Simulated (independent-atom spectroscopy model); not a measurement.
Simulated microprobe data: single-scattering Monte Carlo (8000 tracks, Dirac elastic cross sections, Joy-Luo stopping), k-ratios against notional pure-element standards, absorption on the way out, no fluorescence or Coster-Kronig feeding. H to Be give no line.

Problem. At 15 keV and take-off angle 40° a compound of density 5.178 g/cm³ gives the k-ratios Sr Lα 0.390, Cd Lα 0.506. It holds only these elements. What is its simplest formula?

Solution. The composition follows by iterating the matrix correction: SrCd, with mass fractions Sr 43.8 %, Cd 56.2 %. The matrix corrections, mass fraction over k-ratio, are Sr 1.12, Cd 1.11; the escaping fractions of the generated X-rays are Sr 0.70, Cd 0.81.

Run: 0.70 s of CPU time on 1 thread of Intel(R) Xeon(R) Processor @ 2.60GHz (shared host), peak memory 0.87 GiB. The time includes the standards where they had not yet been cached.
